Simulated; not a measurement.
**Polymorphs and borrowed structures of Rb3TlBr6**

Rb3TlBr6 was placed in 5 structures, taken from a database of computed structures, borrowed from other compounds or built from prototypes, and relaxed with PBEsol and then r2SCAN+rVV10 in a plane-wave code, symmetry kept. Energies are static, from a final single point; gaps are the least over its mesh and special points. Computed values for non-magnetic cells; some structures come from databases, others from prototypes and may be hypothetical.

```json
{"start": "Na3AlF6 type (No. 148)", "ends in": "R-3", "volume (Å³/atom)": "38.70", "energy, r2SCAN+rVV10 (meV/atom)": "0", "gap, r2SCAN+rVV10 (eV)": "2.20", "shaken (PBEsol)": "not tested"}
{"start": "Cs3YF6 type (No. 139)", "ends in": "I4/mmm", "volume (Å³/atom)": "44.34", "energy, r2SCAN+rVV10 (meV/atom)": "101", "gap, r2SCAN+rVV10 (eV)": "0.93", "shaken (PBEsol)": "not tested"}
{"start": "Li3ErBr6 type (No. 5)", "ends in": "C2", "volume (Å³/atom)": "42.37", "energy, r2SCAN+rVV10 (meV/atom)": "37", "gap, r2SCAN+rVV10 (eV)": "2.23", "shaken (PBEsol)": "not tested"}
{"start": "database cell Fm-3m (10 atoms)", "ends in": "Fm-3m", "volume (Å³/atom)": "40.43", "energy, r2SCAN+rVV10 (meV/atom)": "57", "gap, r2SCAN+rVV10 (eV)": "2.09", "shaken (PBEsol)": "not tested"}
{"start": "Na3GdBr6 type (No. 146)", "ends in": "R-3", "volume (Å³/atom)": "38.68", "energy, r2SCAN+rVV10 (meV/atom)": "0", "gap, r2SCAN+rVV10 (eV)": "2.20", "shaken (PBEsol)": "not tested"}
```
Energies count from the lowest cell; the last column tells what a randomly displaced small cell does when relaxed without symmetry, which tests only the distortions that fit it.

Of the symmetric cells the lowest is the one started from Na3AlF6 type (No. 148), which ends in R-3 (No. 148), 37 meV an atom below the next (Li3ErBr6 type (No. 5)). Other structures, not tried here, could lie lower.

The start from Na3GdBr6 type (No. 146) relaxes into the same structure as Na3AlF6 type (No. 148).

The cells in order of energy (the first three):
- Na3AlF6 type (No. 148): R-3, 38.70 Å³ an atom. Rb is surrounded by 6 Br at 3.30 Å; Rb is surrounded by 6 Br at 3.43–3.59 Å; Tl is surrounded by 6 Br at 2.76 Å; Br is surrounded by 1 Tl at 2.76 Å and 3 Rb at 3.30–3.59 Å.
- Li3ErBr6 type (No. 5): C2, 42.37 Å³ an atom. Rb has 6 Br at 3.37–3.40 Å; Rb has 6 Br at 3.36–3.42 Å; Rb has 6 Br at 3.40–3.46 Å; Tl has 6 Br at 2.76–2.81 Å; Br has 1 Tl at 2.81 Å and 3 Rb at 3.36–3.46 Å; Br has 1 Tl at 2.79 Å and 3 Rb at 3.40 Å; Br has 1 Tl at 2.76 Å and 3 Rb at 3.37–3.42 Å.
- database cell Fm-3m (10 atoms): Fm-3m, 40.43 Å³ an atom. Rb is surrounded by 12 Br at 4.16 Å; Rb is surrounded by 6 Br at 3.14 Å; Tl is surrounded by 6 Br at 2.73 Å; Br is surrounded by 1 Tl at 2.73 Å and 5 Rb at 3.14–4.16 Å.

The lowest symmetric cell:
```xyz
10
Lattice="4.2487 2.4530 6.1892 -4.2487 2.4530 6.1892 0.0000 -4.9060 6.1892" Properties=species:S:1:pos:R:3 pbc="T T T"
Rb    0.0000    0.0000    0.0000
Rb    0.0000    0.0000   13.6434
Rb    0.0000    0.0000    4.9240
Tl    0.0000    0.0000    9.2837
Br    2.2402    0.3142    7.7065
Br    1.3922   -1.7830   10.8610
Br    0.8480    2.0972   10.8610
Br   -0.8480   -2.0972    7.7065
Br   -1.3922    1.7830    7.7065
Br   -2.2402   -0.3142   10.8610
```

Spin-orbit coupling is left out; in compounds of Pb, Bi, Tl or Hg it can lower a gap by up to about 1 eV, split its edges or invert the bands.

Wall-clock times with 10 atoms in the input: r2SCAN+rVV10 single point (5 runs), 17 to 77 s each; PBEsol relaxation (5 runs), 16 s to 1.8 min each; r2SCAN+rVV10 relaxation (5 runs), 52 s to 6.1 min each. They ran on 4 threads of various Arm Neoverse processors. Launch command: `dft run input.yaml --threads 4 --pin off --max-ram 4608MiB --backend cpu --events-out ev --progress --plain --runs-dir out`. Each time covers all that its run computed. The hosts were shared, and the program was a development build.
